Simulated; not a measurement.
SnSb:
```
CELL_PARAMETERS angstrom
      0.00000     3.06769     3.06769
      3.06769     0.00000     3.06769
      3.06769     3.06769     0.00000
ATOMIC_POSITIONS crystal
  Sn 0.00000 0.00000 0.00000
  Sb 0.50000 0.50000 0.50000
```

Relaxed with r²SCAN. Special points in fractions of this cell's reciprocal vectors: Γ (0.000, 0.000, 0.000); X (0.500, 0.000, 0.500); U (0.625, 0.250, 0.625); K (0.375, 0.375, 0.750); L (0.500, 0.500, 0.500); W (0.500, 0.250, 0.750).

List the band energies nearest the Fermi level at these points for the unnamed program at the r²SCAN with spin–orbit coupling level (PAW).

In eV from the Fermi level; about four levels below and three above (degenerate sets whole), none deeper than 8.9 eV; points with the same levels are listed once.

```csv
k,below,above
Γ,-0.65 -0.65 -0.65 -0.65,4.30 4.30 5.12 5.12 5.12 5.12
X,-3.26 -3.26 -2.86 -2.86,2.91 2.91 6.87 6.87
U,-2.47 -2.47 -1.63 -1.63,4.64 4.64 4.85 4.85
L,-8.36 -8.36 -0.47 -0.47,0.00 0.00 0.74 0.74
W,-4.48 -4.48 -4.40 -4.40,1.05 1.05 1.91 1.91
```

Space group Fm-3m (rock salt). The workflow started from an entry of the Crystallography Open Database (COD), which files this formula under 2 space groups. Its standing as an ambient phase is unchecked. The r²SCAN relaxation kept the symmetry of its start; of distortions, only those at the zone centre were tested.

Potentials: the later of the program's two PAW sets.
